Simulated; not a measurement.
Task: Name crystals whose computed values (PBEsol (plane waves, PAW)) fall in these windows: gap (eV) 6.4 to 8.6; B₀ by P(V) fit (GPa) 0.25 to 0.36.

Result: 

| crystal | gap (eV) | B₀ by P(V) fit (GPa) |
|---|---|---|
| N, P6_3/mmc (N on 4f) | 7.46 | 0.3 |
Others may fit too.

Not the usual ambient phase: N, P6_3/mmc (N on 4f). Gas or liquid at ambient conditions: N, P6_3/mmc (N on 4f). Weakly bound layers, chains or molecules computed without a dispersion correction, so cells and soft constants are ill determined: N, P6_3/mmc (N on 4f). The cell was relaxed under the symmetry of its start.

Potentials: the later of the program's two PAW sets.
